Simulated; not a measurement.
Input file for the program:

Input:
```yaml
crystal:
  lattice:
    - [0.0, 1.775, 1.775]
    - [1.775, 0.0, 1.775]
    - [1.775, 1.775, 0.0]
  atoms:
    - { symbol: C, position: [0.75, 0.75, 0.75] }
    - { symbol: C, position: [0.5, 0.5, 0.5] }
kpoints:
  mp_grid: { grid: [11, 11, 11] }
basis: { xc_grid: 2 }
hamiltonian:
  xc: pbe
  dispersion: d3bj
  pseudopotentials: { kind: paw }
scf:
  occupations: { method: gaussian, width: 0.05 }
relax:
  f_tol: 0.02
  max_steps: 150
  cell: {}
output: { eigenvalues: true }
```

Output (shortened):

```
Pseudopotential: C, paw, valence charge 4
Functional definition: PBE
Crystal: 2 atoms, lattice volume = 11.185 Å³
Basis set: ecut = 420 eV, 229 PW (Γ), exchange–correlation on 36×36×36 points (8 copies of the dense FFT grid, shifted against one another)
Bands: 8, of which v1, the nominal top of the filled ones, is band 4 counted from 1 (3 counted from 0)
Symmetry: 48 space group operations
Space group: Fd-3m (ITA 227), of the structure as read, at distance tolerance 2.2e-5 Å
k-points: 56 of 1331
SCF 1 converged in 6 iterations: F = -501.998546 eV  dr2 = 7.27e-11
relax step   1: F+E_penalty+E_count = -501.99854620 eV  Δ(F+E_penalty+E_count) = +0.000e0 eV  max|allowed force component| = 9.830e-18 eV/Å  Δτ_max = 0.0000 Å  P = +2.586 GPa  Ω = 11.185 Å³  (6 SCF iters, dr2 threshold 1.00e-7 eV, accepted)
Crystal: 2 atoms, lattice volume = 11.223 Å³
SCF 2 converged in 6 iterations: F = -501.998727 eV  dr2 = 1.10e-13
relax step   2: F+E_penalty+E_count = -501.99872728 eV  Δ(F+E_penalty+E_count) = -1.811e-4 eV  max|allowed force component| = 2.961e-16 eV/Å  Δτ_max = 0.0000 Å  P = +1.008 GPa  Ω = 11.223 Å³  energy of the carried Pulay correction = -2.501e-4 eV  (6 SCF …
Crystal: 2 atoms, lattice volume = 11.248 Å³
SCF 3 converged in 6 iterations: F = -501.998645 eV  dr2 = 4.73e-14
relax step   3: F+E_penalty+E_count = -501.99864521 eV  Δ(F+E_penalty+E_count) = +8.207e-5 eV  max|allowed force component| = 2.961e-16 eV/Å  Δτ_max = 0.0000 Å  P = +0.007 GPa  Ω = 11.248 Å³  energy of the carried Pulay correction = -4.104e-4 eV  (6 SCF …
Crystal: 2 atoms, lattice volume = 11.248 Å³
SCF 4 converged in 8 iterations: F = -501.999118 eV  dr2 = 0.0
relax step   4: F+E_penalty+E_count = -501.99911811 eV  Δ(F+E_penalty+E_count) = -4.729e-4 eV  max|allowed force component| = 2.683e-16 eV/Å  Δτ_max = 0.0000 Å  P = +0.072 GPa  Ω = 11.248 Å³  stress off target by 7.24e-2 GPa  SCF on the basis re-selected at …
Crystal: 2 atoms, lattice volume = 11.250 Å³
SCF 5 converged in 7 iterations: F = -501.999107 eV  dr2 = 1.14e-17
relax step   5: F+E_penalty+E_count = -501.99910689 eV  Δ(F+E_penalty+E_count) = +1.122e-5 eV  max|allowed force component| = 2.776e-16 eV/Å  Δτ_max = 0.0000 Å  P = +0.001 GPa  Ω = 11.250 Å³  energy of the carried Pulay correction = -1.164e-5 eV  (7 SCF iters, accepted)
Crystal: 2 atoms, lattice volume = 11.250 Å³
SCF 6 converged in 7 iterations: F = -501.999107 eV  dr2 = 1.87e-16
relax step   6: F+E_penalty+E_count = -501.99910689 eV  Δ(F+E_penalty+E_count) = +2.274e-13 eV  max|allowed force component| = 2.220e-16 eV/Å  Δτ_max = 0.0000 Å  P = +0.002 GPa  Ω = 11.250 Å³  stress off target by 1.62e-3 GPa  SCF on the basis re-selected at …
SCF converged after 7 iterations
Stability not checked: this state was not tested for a lower state beside it, because too few of the mixer's solves of this state at the end of the SCF gave a …
Free energy (F): -501.999107 eV
Harris-Foulkes:  -501.999107 eV  (|F-HF|=2.27e-13)
Internal energy: -501.999107 eV  (E = F + TS)
E sigma→0 (E₀):  -501.999107 eV
Fermi energy:    15.543791 eV
--- Per-component energies (eV) ---
  E_band       = 35.500326
  E_kinetic    = 185.112402
  E_local      = -121.793012  (includes V_loc(G=0)·N_el)
  E_nonlocal   = 53.417124
  E_hartree    = 26.652439
  E_xc         = -97.581028
  E_vxc        = -121.153704  (∫ρ·V_xc dr)
  E_paw        = -198.493725  (= ΣΔE_a)
  E_vpaw       = -13.387378  (= ΣTr[D̂ρ^β])
  E_aug_tail   = 0.000017  (compensation charges beyond the density's cutoff)
  E_ewald      = -348.927478
  E_disp       = -0.385845  (pairwise vdW)
  E_smearing   =  0.000000  (= −TS)
  E_closure    = 0.000000  (closes the sum)
  Σ components = -501.999107   (vs F -501.999107, Δ=0.00e0)
--- Forces (eV/Å), atoms counted from 1 ---
  atom   1  C      0.00000000     0.00000000     0.00000000
  atom   2  C      0.00000000     0.00000000     0.00000000
  max |Σ_I F_I| component: 3.70e-17 eV/Å
--- Stress (GPa, compression-positive) ---
        0.001622       0.000000       0.000000
        0.000000       0.001622       0.000000
        0.000000       0.000000       0.001622
  P = ⅓ Tr σ = 0.0016 GPa (0.016 kbar)
--- Band table (eV; the first three rows and the last of 56) ---
  k-point 0: bands = ["-8.1242", "13.4667", "13.4667", "13.4667", "19.0838", "19.0838", "19.0838", "26.9351"]
  k-point 1: bands = ["-7.8941", "12.0305", "13.0854", "13.0854", "19.5834", "19.5834", "19.9130", "27.1259"]
  k-point 2: bands = ["-7.2074", "9.1749", "12.2951", "12.2951", "20.6124", "20.6124", "21.0822", "27.6666"]
  k-point 55: bands = ["0.7537", "1.9298", "4.4789", "6.0771", "22.6480", "24.8200", "26.1703", "26.5534"]
--- Relaxed structure (4 steps of the walk, 4 accepted, 2 SCFs on fresh bases) ---
  F+E_penalty+E_count = -501.99910689 eV   max|allowed force component| = 2.220e-16 eV/Å   (the final SCF, on the basis selected at the relaxed cell)
  cell:  # Å, volume = 11.2497 Å³
    - [0.0, 1.7784321818315802, 1.7784321818315802]
    - [1.7784321818315802, 0.0, 1.7784321818315802]
    - [1.7784321818315802, 1.7784321818315802, 0.0]
  atoms:
    - { symbol: C, position: [0.75, 0.75, 0.75] }
    - { symbol: C, position: [0.5, 0.5, 0.5] }
```

Cost: around 4 core-seconds (rough) on shared cores.

The PBE+D3(BJ) relaxation kept the symmetry of its start.

Potentials: the later of the program's two PAW sets.

The program is a plane-wave DFT code.
